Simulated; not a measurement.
**Fields on a plane of CaTiO3 (cubic perovskite)**

```
CaTiO3
1.0
    3.88239     0.00000     0.00000
    0.00000     3.88239     0.00000
    0.00000     0.00000     3.88239
Ca Ti O
1 1 3
Direct
  0.00000   0.00000   0.00000
  0.50000   0.50000   0.50000
  0.00000   0.50000   0.50000
  0.50000   0.50000   0.00000
  0.50000   0.00000   0.50000
```

The slice is a {210} plane (indices of the conventional cell) through the point (0.500, 0.500, 0.000) (fractional), spanned by u = [100] and v = [021] in vectors of this cell: u (3.88 Å) and v (8.68 Å, at 90° to u). It covers one period; positions are fractions (u, v).

Atoms on it: Ti at (0.00, 0.50); O at (0.50, 0.50); O at (0.00, 0.00). Other atoms lie within 1 Å of the plane.

Calculation: PBE (plane waves to 420 eV, PAW, scalar-relativistic). k mesh 9×9×9. These are valence fields of a PAW run, semicore shells included where kept as valence: close to a nucleus they are smooth pseudo fields. CaTiO3 is run without spin polarisation. CaTiO3 was relaxed with its symmetry unable to fall. The PAW data are the program's earlier set. This is a high-temperature form of CaTiO3.

```
|8877552211000011225577|
|5555332211111111223355|
|3322221122222222112222|
|1111111133444433111111|
|2222112233555533221122|
|3333221122333322112233|
|4444221111222211112244|
|4444221111111111112244|
|4433222222333322222233|
|6655333344555544333355|
|9988554466888866445588|
|9999665577999977556699|
|9988554466888866445588|
|6655333344555544333355|
|4433222222333322222233|
|4444221111111111112244|
|4444221111222211112244|
|3333221122333322112233|
|2222112233555533221122|
|1111111133444433111111|
|3322221122222222112222|
|5555332211111111223355|
|8877552211000011225577|
|9988553311000011335588|
```
Scale: ten equal steps from -1.44 (start of '0') to 1.08 (end of '9'), in the order '0123456789'. Values: log₁₀ of the valence density in e/Å³. The map has 11 points along u (two characters each, u = 0 at the left) and 24 along v (v = 0 in the bottom row). The scale is logarithmic, as a density can span decades between atoms and voids.

```
|xx@@@@++        ++@@@@|
|@@@@##..        ..##@@|
|==--..    ....    ..--|
|        ::****::      |
|--::    ==%%%%==    ::|
|####--  ..++++..  --##|
|%%%%++            ++%%|
|##**--            --**|
|....    ::++++::    ..|
|**--  ::%%@@@@%%::  --|
|xx@@==--@@%%%%@@--==@@|
|xxxx**==@@xxxx@@==**xx|
|xx@@==--@@%%%%@@--==@@|
|**--  ::%%@@@@%%::  --|
|....    ::++++::    ..|
|##**--            --**|
|%%%%++            ++%%|
|####--  ..++++..  --##|
|--::    ==%%%%==    ::|
|        ::****::      |
|==--..    ....    ..--|
|@@@@##..        ..##@@|
|xx@@@@++        ++@@@@|
|xxxx@@**        **@@xx|
```
Scale: ten equal steps from 0.02 (start of ' ') to 0.82 (end of '@'), in the order ' .:-=+*#%@'. Values: electron localisation function (ELF). The map has 11 points along u (two characters each, u = 0 at the left) and 24 along v (v = 0 in the bottom row). Points within 0.4 Å of a nucleus are blanked (x), as the pseudised field means little there.
